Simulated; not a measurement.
TaN in space group P-6m2 (No. 187; Ta on 1b, N on 1e) at seven volumes, plane-wave PAW r²SCAN, shape and atoms relaxed at each. One row is withheld.

```json
[
 {"V (Å³/atom)": "9.799", "P (GPa)": "41.41"},
 {"V (Å³/atom)": "10.122", "P (GPa)": "25.36"},
 {"V (Å³/atom)": "10.445", "P (GPa)": "11.68"},
 {"V (Å³/atom)": "10.768", "P (GPa)": "0.00"},
 {"V (Å³/atom)": "11.091", "P (GPa)": "-9.96"},
 {"V (Å³/atom)": "11.414", "P (GPa)": "?"},
 {"V (Å³/atom)": "11.737", "P (GPa)": "-25.70"}
]
```

Q: Fit the shown pressures and predict the withheld one.

A: P = (3/2)B₀(x^(7/2) − x^(5/2))[1 + (3/4)(B′ − 4)(x − 1)] with x = (V₀/V)^(2/3). Least squares on the six rows gives V₀ = 10.768 Å³/atom, B₀ = 359 GPa, B′ = 4.28. At V = 11.414, x = 0.9619 and P = -18.47 GPa. The run itself gave -18.46 GPa.

The first step of the workflow began from a Materials Project structure, measured or hypothetical; the Crystallography Open Database files this formula in space group No. 187, but the cells were not matched. It is not the phase usual at ambient conditions (hexagonal ε-TaN, of the CoSn type). The cell was relaxed with r²SCAN under the symmetry of its start; whether a distortion lowers the energy is not shown. No spin polarisation was allowed. Scalar-relativistic: spin–orbit coupling is off unless named, which matters more the heavier the elements.

Potentials: the later of the program's two PAW sets.
